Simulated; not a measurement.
# A decomposition energy, worked out: LaVSe3

All numbers below come from DFT PBE, scalar-relativistic, plane waves, PAW. All cells share a 420 eV cutoff and Γ-centred k meshes spaced at most about 0.3 Å⁻¹ (about 0.25 or finer for metals, 2π included). Spin is collinear in cells that carry moments; the others ran without spin or lost their moments.

Formation energies are uncorrected and refer to the elements' standard structures at the same level.

Temperature and zero-point effects are left out. No Hubbard U is applied to the 3d shell of V. The reference form of Se is held partly by dispersion forces, which this level lacks. The magnetic state reached may not be the lowest.

A trial structure of LaVSe3 (reached from: HoBPd3 type (Pm-3m); relaxed: space group Pm-3m (No. 221), a = 4.922 Å) has a formation energy of -1.055 eV/atom. At its composition the lowest mixture among the elements and 11 reference phases computed alike (others may be missing) consists of these:

```json
{"phase": "La2Se3 (I-42d)", "source": "Materials Project", "ΔE_f (eV/atom)": "-2.034"}
{"phase": "V5Se8 (C2/m)", "source": "Materials Project", "ΔE_f (eV/atom)": "-0.727"}
{"phase": "V3Se4 (Cm)", "source": "Materials Project", "ΔE_f (eV/atom)": "-0.734"}
```

Question: Write the balanced decomposition and find its energy per atom, per formula unit and per mole of formula units.

Answer: Balancing La, V and Se gives 8 LaVSe3 → 4 La2Se3 + V5Se8 + V3Se4. The left side holds 40 atoms, and the products take 20/40 (La2Se3), 13/40 (V5Se8) and 7/40 (V3Se4) of them. The mixture therefore lies at 20/40 × (-2.034) + 13/40 × (-0.727) + 7/40 × (-0.734) = -1.382 eV/atom. The reaction energy is -1.382 − (-1.055) = -0.327 eV/atom. Times 5 atoms that is -1.635 eV per LaVSe3, and times 96.485 it is -158 kJ per mole of LaVSe3. Decomposition is downhill, so the trial structure is unstable against this mixture.
